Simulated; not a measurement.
**HfRu₃: what symmetry allows forces and stress to be**

```
CELL_PARAMETERS angstrom
5.36186 0.00000 0.00000
-2.68093 4.64350 0.00000
0.00000 0.00000 4.62236
ATOMIC_POSITIONS crystal
Hf 0.66667 0.33333 0.25000
Hf 0.33333 0.66667 0.75000
Ru 0.33391 0.16241 0.75000
Ru 0.83759 0.17150 0.75000
Ru 0.82850 0.66609 0.75000
Ru 0.66609 0.82850 0.25000
Ru 0.17150 0.83759 0.25000
Ru 0.16241 0.33391 0.25000
```

Level of theory: DFT PBE, scalar-relativistic, plane waves, PAW.

Settings: cutoff 420 eV, Γ-centred mesh 6×6×8 on the computed 8-atom cell, Gaussian smearing of 0.10 eV; no spin polarisation.

This distorted cell has space group P-62c, with 12 operations.

**Question.** Without a calculation: in which directions can each atom feel a force?

**Answer.** A force must be left unchanged by every operation that keeps its atom in place, so it lies in the space that those operations leave fixed. Atoms that the group maps onto each other feel forces of one size.
```
atom site symmetry operations at the site equivalent to atom allowed force (Cartesian)
 Hf1           -6..                       6                   1                                       none
 Hf2           -6..                       6                   1                                       none
 Ru3            m..                       2                   3  in the plane normal to (0.00, 0.00, 1.00)
 Ru4            m..                       2                   3  in the plane normal to (0.00, 0.00, 1.00)
 Ru5            m..                       2                   3  in the plane normal to (0.00, 0.00, 1.00)
 Ru6            m..                       2                   3  in the plane normal to (0.00, 0.00, 1.00)
 Ru7            m..                       2                   3  in the plane normal to (0.00, 0.00, 1.00)
 Ru8            m..                       2                   3  in the plane normal to (0.00, 0.00, 1.00)
```

That leaves 2 independent force components of 24. A relaxation in this cell that keeps the symmetry moves the atoms in these directions alone.

**Question.** And the stress tensor?

**Answer.** It must be invariant under the point group, which leaves 2 independent components: yz, xz, xy vanish; xx = yy.

**Question.** Do the computed values obey this?

**Answer.** Yes. Forces (eV/Å):
```
Hf1  0.000  0.000  0.000
Hf2  0.000  0.000  0.000
Ru3 -0.539 -0.022  0.000
Ru4  0.289 -0.456  0.000
Ru5  0.250  0.478  0.000
Ru6  0.289  0.456  0.000
Ru7 -0.539  0.022  0.000
Ru8  0.250 -0.478  0.000
```

Stress (GPa, compression positive, xx yy zz yz xz xy): 28.86 28.86 4.48 0.00 0.00 0.00. The program imposes the same operations on density, forces and stress, so this confirms the analysis and is no independent test of the calculation.

Spin–orbit coupling is left out, which can shift energies with elements as heavy as these.

Cost: 1 run of about 0.56 core-minutes, on Arm Neoverse V1 (shared hosts).